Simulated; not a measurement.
NbRu:
Space group P4/mmm (No. 123); a = 3.0580 Å, b = 3.0580 Å, c = 3.4179 Å, α = 90.00°, β = 90.00°, γ = 90.00°

| atom | site | symmetry | x | y | z |
|---|---|---|---|---|---|
| Ru | 1d | 4/mmm | 0.5000 | 0.5000 | 0.5000 |
| Nb | 1a | 4/mmm | 0.0000 | 0.0000 | 0.0000 |

Relaxed at zero pressure with PBE (plane waves, PAW).

**Question.** The volume is raised by 6 % and shape and atoms relax at that volume. What pressure results, and how do the axes share the change?

**Answer.** -12.0 GPa; a 1.9 %, b 1.9 %, c 2.0 %; the energy rises by 38 meV/atom.

**Question.** Give the new structure.

**Answer.** 
Space group P4/mmm (No. 123); a = 3.117 Å, b = 3.117 Å, c = 3.487 Å, α = 90.00°, β = 90.00°, γ = 90.00°

```tsv
atom	site	symmetry	x	y	z
Ru	1d	4/mmm	0.5000	0.5000	0.5000
Nb	1a	4/mmm	0.0000	0.0000	0.0000
```

The phase is kept; no other phase was compared at this pressure.

The workflow started from an entry of the Crystallography Open Database (COD), which files this formula under 2 space groups. Whether it is the stable phase at ambient conditions was not checked. Symmetry was held in the PBE relaxation; whether a distortion lowers the energy is not shown. No spin polarisation was allowed. Axis ratios of metals converge slowly with the k-mesh, so a and c are less sure than the volume.

Potentials: the later of the program's two PAW sets.
